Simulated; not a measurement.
Relaxed SiO2 (space group P6_322):

```
SiO2
1.0
    5.01187     0.00000     0.00000
   -2.50594     4.34041     0.00000
    0.00000     0.00000     8.53970
Si O
4 8
Cartesian
  2.50594   1.44680   8.00201
  0.00000   2.89361   3.73216
  2.50594   1.44680   4.80754
  0.00000   2.89361   0.53769
  3.98087   1.78574   0.00000
  2.94987   0.00000   4.26985
  1.47494   2.55467   0.00000
 -1.47494   2.55467   4.26985
  2.06200   0.00000   0.00000
  1.03100   1.78574   4.26985
  2.50594   1.44680   6.40477
  0.00000   2.89361   2.13492
```

The atoms are displaced by Q × the pattern below (from a DFPT mode at Γ, largest move 1; Q in Å), at fixed cell. It is one choice among 2 degenerate patterns.

| atom | x | y | z |
|---|---|---|---|
| Si1 | 0.049 | -0.572 | 0.000 |
| Si2 | -0.049 | 0.572 | 0.000 |
| Si3 | 0.049 | 0.572 | 0.000 |
| Si4 | -0.049 | -0.572 | 0.000 |
| O5 | -0.011 | -0.767 | 0.309 |
| O6 | 0.000 | 0.786 | -0.619 |
| O7 | 0.011 | -0.767 | 0.309 |
| O8 | 0.011 | 0.767 | 0.309 |
| O9 | 0.000 | -0.786 | -0.619 |
| O10 | -0.011 | 0.767 | 0.309 |
| O11 | 0.219 | 0.000 | 0.000 |
| O12 | -0.219 | 0.000 | 0.000 |

Calculation: LDA (plane waves to 420 eV, PAW, scalar-relativistic). k mesh 6×6×3 (Γ-centred), fixed occupations. Compression counts positive. SiO2 was relaxed with its symmetry unable to fall. This structure of SiO2 comes from the Materials Project and wasn't matched to a measured cell, so whether it has been observed is unchecked; the measured ambient cells at hand have space group No. 92 or 136 or 152 or 180. ΔE is measured from the undisplaced structure.

| Q (Å) | ΔE (meV/cell) | −dE/dQ from forces (eV/Å) | P (GPa) |
|---|---|---|---|
| -0.275 | 8.4 | 0.166 | -1.72 |
| -0.229 | 2.8 | 0.086 | -1.20 |
| -0.183 | 0.1 | 0.033 | -0.78 |
| -0.138 | -0.6 | 0.004 | -0.44 |
| -0.092 | -0.5 | -0.007 | -0.20 |
| -0.046 | -0.2 | -0.007 | -0.05 |
| 0.000 | 0.0 | 0.000 | -0.01 |
| 0.046 | -0.2 | 0.007 | -0.05 |
| 0.092 | -0.5 | 0.007 | -0.20 |
| 0.138 | -0.6 | -0.004 | -0.44 |
| 0.183 | 0.1 | -0.033 | -0.78 |
| 0.229 | 2.8 | -0.086 | -1.20 |
| 0.275 | 8.4 | -0.166 | -1.72 |

Summary:

The energy at Q = 0.275 Å is 8.4 meV/cell. Space group of the distorted cell: P2_1 (No. 4), lowered from P6_322. Symmetry of the curve: even: the same for both signs. Harmonic wavenumber from the curvature (finite differences): 20i cm⁻¹. Wavenumber by perturbation theory (DFPT, on another k mesh): 20i cm⁻¹.

The 13 points together took very roughly 21 core-minutes.

(A displaced cell: forces are minus the slopes of the energy, force constants its curvatures, and phonons follow from these.)
